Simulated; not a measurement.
In plane-wave PAW PBE, La2SeO2 in the trigonal phase (P-3m1; La on 2d, Se on 1a, O on 2d) relaxes to a = 4.101 Å, c = 7.187 Å. Se has 6 nearest neighbours from 3.15 Å (octahedral); O has 4 nearest neighbours from 2.41 Å (tetrahedral). Against the elements it lies at -3.08 eV/atom, with no fitted shifts.

It is gapped at this level: 2.41 eV (indirect). The valence maximum lies at A and the conduction minimum at Γ.

The first step of the workflow began from a Materials Project structure, measured or hypothetical; the Crystallography Open Database files this formula in space group No. 164, but the cells were not matched. Its standing as an ambient phase is unchecked. The PBE relaxation kept the symmetry of its start; whether a distortion lowers the energy is not shown. The references are the lowest solids computed at this level, not always the standard phases (solids in place of the gases). Spin–orbit coupling is left out wherever it is not named.

Potentials: the later of the program's two PAW sets.
